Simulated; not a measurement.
# Y₆Ga₄Pt₁₃: do the settings matter for the field gradients?

This input was run with an electronic-structure code:

```yaml
crystal:
  lattice:
    - [-4.72325, 4.72325, 4.72325]
    - [4.72325, -4.72325, 4.72325]
    - [4.72325, 4.72325, -4.72325]
  atoms:
    - { symbol: "Y", position: [0.0, 0.30045, 0.30045] }
    - { symbol: "Y", position: [0.30045, 0.0, 0.30045] }
    - { symbol: "Y", position: [0.0, 0.69955, 0.69955] }
    - { symbol: "Y", position: [0.69955, 0.0, 0.69955] }
    - { symbol: "Y", position: [0.30045, 0.30045, 0.0] }
    - { symbol: "Y", position: [0.69955, 0.69955, 0.0] }
    - { symbol: Ga, position: [0.5, 0.5, 0.5] }
    - { symbol: Ga, position: [0.5, 0.0, 0.0] }
    - { symbol: Ga, position: [0.0, 0.0, 0.5] }
    - { symbol: Ga, position: [0.0, 0.5, 0.0] }
    - { symbol: Pt, position: [0.0, 0.0, 0.0] }
    - { symbol: Pt, position: [0.64854, 0.32427, 0.32427] }
    - { symbol: Pt, position: [0.32427, 0.0, 0.67573] }
    - { symbol: Pt, position: [0.0, 0.32427, 0.67573] }
    - { symbol: Pt, position: [0.32427, 0.64854, 0.32427] }
    - { symbol: Pt, position: [0.35146, 0.67573, 0.67573] }
    - { symbol: Pt, position: [0.67573, 0.35146, 0.67573] }
    - { symbol: Pt, position: [0.0, 0.67573, 0.32427] }
    - { symbol: Pt, position: [0.67573, 0.0, 0.32427] }
    - { symbol: Pt, position: [0.67573, 0.32427, 0.0] }
    - { symbol: Pt, position: [0.32427, 0.32427, 0.64854] }
    - { symbol: Pt, position: [0.67573, 0.67573, 0.35146] }
    - { symbol: Pt, position: [0.32427, 0.67573, 0.0] }
kpoints:
  mp_grid: { grid: [5, 5, 5] }
scf:
  occupations: { method: fermi_dirac, width: 0.05 }
hamiltonian:
  xc: pbe
  pseudopotentials: { kind: paw }
output:
  forces: true
  stress: true
  populations: true
  efg: { quadrupole_moments_barn: { Ga: 0.107 }, contact_densities: true }
total_charge: 1
```

It converged. Of its output the block on the nuclei alone is shown, without the SCF iterations, energies, forces and stress (one atom of each set):

```
--- PAW observables at the nuclei: V_zz in 10²¹ V/m², potentials from the cell's mean, atoms counted from 1 ---
  atom   1  Y  V_zz =    +3.430558   η = 0.0000   by run symmetry: allowed
            electrostatic potential = -5724.540250 V   contact ρ = 443899.788233 e/Å³
  atom   7  Ga V_zz =   +12.902330   η = 0.0000   by run symmetry: allowed   C_q = +33.3815 MHz
            electrostatic potential = -4142.230459 V   contact ρ = 187414.970013 e/Å³
  atom  11  Pt V_zz =    +0.000000   η = 0.0000   by run symmetry: forbidden
            electrostatic potential = -16121.099809 V   contact ρ = 12084937.908004 e/Å³
  atom  12  Pt V_zz =   +28.079816   η = 0.5553   by run symmetry: allowed
            electrostatic potential = -16121.173892 V   contact ρ = 12084586.433298 e/Å³
```

Task: Can these gradients be trusted, and how do they compare with a run on standard settings?

Result: Only as results of these settings. Against the standard input the change is `total_charge`: not typed → 1. A site carries the number of its first atom; V_zz in 10²¹ V/m².

```
site  V_zz standard  η standard  V_zz here  η here
   Y           2.64        0.00       3.43    0.00
  Ga          12.72        0.00      12.90    0.00
Pt12           27.7        0.55       28.1    0.56
```

The largest change of V_zz is on Y, from 2.64 to 3.43. In per cent, |V_zz| changes by +30 on Y, +1 on Ga, +1 on Pt (all sites that start above 2). Sites without a gradient aren't listed. The changed cell holds a charge of +1 on a uniform background, so it isn't the neutral crystal. It has an odd number of electrons and no spin polarisation, so the extra carrier is shared by both spins and spread out, where a real one carries spin and can localise. SCF iterations: 9 and 10.

On the reference run: At this cell the PBE pressure is 6 GPa, so with PBE the cell would grow if it were relaxed. With no gap above 0.1 eV, as in a metal, the gradients can converge slowly in k. Spin–orbit coupling is left out, which by the program's warning shifts gradients at and beside heavy atoms such as Pt by some per cent, and by up to a factor of two.

Time and hardware: of two timed runs behind this (inputs of 23 atoms), the shorter took 95 s of wall time and the longer 99 s, on 2 threads of Arm Neoverse N1. Launch command: `dft run input.yaml --threads 2 --pin off --max-ram 5120MiB --backend cpu --events-out ev --progress --plain --runs-dir out`. The hosts were shared, so the times are rough. The program was a development build.
